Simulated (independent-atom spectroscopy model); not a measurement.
# Data sheet for Pr₃Sb₄Pt₃ from an independent-atom model

Density 9.981 g/cm³ (from a DFT-relaxed cell); formula mass 1500 g/mol; mass fractions Pr 28.3 %, Sb 32.6 %, Pt 39.1 %.

**Photon attenuation.** Mixture-rule values, computed from tabulated elemental coefficients (Elam et al. 2002): photoabsorption, coherent and incoherent scattering.

```
hν (keV)  μ/ρ (cm²/g)  half-value layer (mm)  photo (%)  coherent (%)  incoherent (%)
    4.47        764.9               0.000908       99.1           0.9             0.0
   8.048        270.9                0.00256       98.4           1.6             0.0
      15        99.28                0.00699       97.5           2.4             0.1
    44.6        14.70                 0.0472       95.6           3.7             0.7
    73.7        3.935                  0.176       91.0           6.2             2.7
      80        5.771                  0.120       94.4           3.7             1.9
   122.1        1.981                  0.351       89.5           5.2             5.3
   140.5        1.380                  0.503       86.8           5.8             7.4
     200       0.5909                   1.18       76.8           7.2            16.0
     511       0.1165                   5.96       33.8           6.2            60.0
```

**Photoelectron survey.** Peak areas are calculated for a homogeneous solid (computed cross sections, dipole angular factors, TPP-2M paths, tabulated binding energies of the elements, no chemical shifts). The TPP-2M gap parameter is set to 0, which shortens the paths if the solid is an insulator. Listed are full shells bound by more than 14 eV, with kinetic energy above 150 eV and area above 1 % of the strongest (a doublet is listed only if both partners pass the cuts on binding and kinetic energy, and then whole if its stronger partner passes 1 %); Auger lines and the 2s levels of N, O and F are left out, and shallow levels are bands in real solids.

Conditions: photon energy 1486.7 eV, 45° between source and analyser.

| binding energy (eV) | assignment | relative intensity |
| --- | --- | --- |
| 22.3 | Pr 5p | 3.8 |
| 32.1 | Sb 4d5/2 | 14.6 |
| 33.3 | Sb 4d3/2 | 10.1 |
| 37.4 | Pr 5s | 1.3 |
| 51.7 | Pt 5p3/2 | 5.8 |
| 65.3 | Pt 5p1/2 | 2.5 |
| 71.2 | Pt 4f7/2 | 51.8 |
| 74.5 | Pt 4f5/2 | 40.6 |
| 95.6 | Sb 4p | 20.6 |
| 101.7 | Pt 5s | 2.4 |
| 115.1 | Pr 4d | 42.2 |
| 153.2 | Sb 4s | 5.6 |
| 217.6 | Pr 4p3/2 | 16.0 |
| 236.3 | Pr 4p1/2 | 7.6 |
| 304.5 | Pr 4s | 5.9 |
| 314.6 | Pt 4d5/2 | 57.8 |
| 331.6 | Pt 4d3/2 | 39.8 |
| 519.4 | Pt 4p3/2 | 25.0 |
| 528.2 | Sb 3d5/2 | 94.4 |
| 537.5 | Sb 3d3/2 | 64.7 |
| 609.1 | Pt 4p1/2 | 8.6 |
| 725.4 | Pt 4s | 6.6 |
| 766.4 | Sb 3p3/2 | 44.9 |
| 812.7 | Sb 3p1/2 | 20.8 |
| 928.8 | Pr 3d5/2 | 100.0 |
| 940.0 | Sb 3s | 12.0 |
| 948.3 | Pr 3d3/2 | 67.8 |

**Electron-excited X-ray lines.** Simulated for a thin foil from relativistic binary-encounter-Bethe cross sections with tabulated yields, Coster-Kronig feeding and branching; no absorption or detector response. Only a fixed set of main lines is modelled (Kα, Kβ; from Sc Lℓ, Lη, Lα, Lβ1-4,6,15, Lγ1-3; from Gd Mα and Mβ, which are rough), and Siegbahn partners within 80 eV are merged at their weighted mean. Lines under 0.5 % are left out.

Conditions: 300 keV beam, spectrum up to 20 keV.

```csv
energy (keV),assignment,relative intensity
2.050,"Pt Mα1,2",100.0
2.127,Pt Mβ,46.6
3.188,Sb Lℓ,3.4
3.437,Sb Lη,1.1
3.604,"Sb Lα1,2",91.6
3.844,Sb Lβ1,40.1
3.915,"Sb Lβ3,4",15.4
3.980,Sb Lβ6,0.71
4.101,"Sb Lβ2,15",11.6
4.349,Sb Lγ1,5.2
4.453,Pr Lℓ,2.4
4.600,"Sb Lγ2,3",3.1
4.929,Pr Lη,0.75
5.031,"Pr Lα1,2",62.0
5.489,Pr Lβ1,27.4
5.497,Pr Lβ4,4.1
5.593,Pr Lβ3,6.3
5.660,Pr Lβ6,0.56
5.851,"Pr Lβ2,15",10.1
6.327,Pr Lγ1,4.6
6.610,"Pr Lγ2,3",2.5
8.266,Pt Lℓ,3.4
9.362,Pt Lα2,7.0
9.443,Pt Lα1,61.5
9.975,Pt Lη,0.68
10.840,Pt Lβ6,0.83
10.854,Pt Lβ4,3.3
11.071,Pt Lβ1,25.3
11.235,Pt Lβ3,3.9
11.248,"Pt Lβ2,15",12.6
12.942,Pt Lγ1,4.9
13.273,Pt Lγ2,0.83
13.361,Pt Lγ3,1.0
```
